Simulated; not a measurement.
## How the vibrations of Ga change with volume

These are results of an electronic-structure code, DFT PBEsol, scalar-relativistic, plane waves, PAW, not measurements. Cutoff 420 eV, 16×16×14 k-points (Γ-centred), Fermi-Dirac smearing of 0.15 eV. No spin polarisation. Phonons by linear response, acoustic sum rule imposed.

The cell, relaxed at this level:
```cif
data_structure
_symmetry_space_group_name_H-M 'P 1'
_symmetry_Int_Tables_number 1
_cell_length_a 4.2016
_cell_length_b 4.2016
_cell_length_c 3.3057
_cell_angle_alpha 90.000
_cell_angle_beta 90.000
_cell_angle_gamma 141.981
_cell_volume 35.94
loop_
_atom_site_label
_atom_site_type_symbol
_atom_site_fract_x
_atom_site_fract_y
_atom_site_fract_z
_atom_site_occupancy
Ga1 Ga 0.86628 0.13372 0.25000 1
Ga2 Ga 0.13372 0.86628 0.75000 1
```

In a metal, frequencies depend on the k mesh and the smearing, soft modes most.

Cells at 0.98 and 1.02 times the equilibrium volume were relaxed in shape and atoms as far as symmetry leaves them free; γ = −d ln ν / d ln V, modes matched by rank.

(1) Give the optical frequencies at Γ (cm⁻¹) at the three volumes and the mode Grüneisen parameters.

(2) What pressures hold the two strained cells, and what bulk modulus follows?

Results:

(1)
| 0.98 V | V | 1.02 V | γ | degeneracy |
| --- | --- | --- | --- | --- |
| 49 | 47 | 45 | 2.26 | 1 |
| 126 | 121 | 116 | 2.03 | 1 |
| 198 | 190 | 183 | 1.91 | 1 |

(2) 1.29 GPa at 0.98 V and -1.14 GPa at 1.02 V, so B = −dP/d ln V ≈ 61 GPa.

This form isn't the element's structure at ambient conditions.

Cost: 6 runs of about 9.7 core-minutes in all, on Arm Neoverse V2 (shared hosts).